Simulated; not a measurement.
## Computed properties of TeW

TeW (CsCl type, Pm-3m), a = 3.301 Å, b = 3.301 Å, c = 3.301 Å, α = 90.00°, β = 90.00°, γ = 90.00°.

Space group Pm-3m (No. 221), CsCl type; conventional cell a = b = c = 3.301 Å, α = β = γ = 90.00°.

Method: plane-wave PAW PBEsol. Geometry: relaxed at this level of theory. Other levels are named where they apply.

### Cell and energy

```yaml
volume_per_atom: 17.98 Å³
density: 14.38 g/cm³
Formation energy from the elements (no fitted shifts): 677 meV/atom
```

### Electronic structure

```yaml
electronic_character: metallic (no gap)
Density of states at the Fermi level: 0.69 states/eV per atom (mean over ±0.08 eV)
Gap with spin–orbit coupling: none (metallic)
```

### Mechanics

```yaml
Bulk modulus (Birch–Murnaghan fit): 192 GPa
Pressure derivative B′: 4.7
Elastic constants (relaxed ions, GPa): C11 = 361, C12 = 109, C44 = 122
mechanical_stability: stable (all eigenvalues of C positive)
hill_bulk_and_shear_moduli: 193 and 124 GPa
Young's modulus: 306 GPa
Poisson's ratio: 0.24
debye_temperature_from_the_elastic_constants: 370 K
```

### Phonons

```yaml
highest_zone_centre_frequency: 16.8 meV
zone_centre_stability: no imaginary mode at Γ
```

A made-up cell: these elements were put on the sites of a structure type; neither database checked (COD, Materials Project) lists it. Whether it is the stable phase at ambient conditions was not checked. The PBEsol relaxation kept the symmetry of its start. No spin polarisation was allowed. As this level gives no gap, shear constants depend on the k-mesh and smearing (Fermi–Dirac, 0.1 eV here). As this level gives no gap, phonon frequencies hold no LO–TO term and depend on the k-mesh and smearing (Fermi–Dirac, 0.1 eV here). The references are the lowest solids computed at this level, not always the standard phases. Spin–orbit coupling is left out wherever it is not named.

Potentials: the earlier of the program's two PAW sets. The files were generated under PBE; for other functionals the program regenerates the frozen cores, and for LDA and PBEsol the local potential too.
